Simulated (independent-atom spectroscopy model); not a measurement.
## CuH₄O₂F₂: electron backscattering and penetration

Material: CuH₄O₂F₂, density 2.894 g/cm³ (from a DFT-relaxed cell). Simulated by single-scattering Monte Carlo in a thick homogeneous target (6000 tracks per energy, so values carry statistical noise): Dirac partial-wave elastic cross sections of free atoms and continuous slowing down by the Joy-Luo formula, without straggling or secondary electrons. Tracks are followed down to 3 % of the beam energy or 100 eV, whichever is larger.

Input settings:

```yaml
task: "sem"
elements: ["Cu", "H", "O", "F"]
counts: [1, 4, 2, 2]
density: 2.894   # g/cm^3
beam_energy: [5, 7, 30]   # keV
tilt: 60   # deg
```

Beam tilt 60° from the normal.

```
beam (keV)  backscatter coefficient  mean exit energy / beam energy  depth holding 99 % of tracks (nm)  median deposition depth (nm)  radius holding 90 % of exits (nm)
         5                     0.39                            0.70                                250                            67                                180
         7                     0.38                            0.71                                450                           120                                320
        30                     0.40                            0.73                               5300                          1500                               3800
```

Run: 0.51 s of CPU time on 1 thread of Intel(R) Xeon(R) Processor @ 2.60GHz (shared host), peak memory 0.87 GiB.
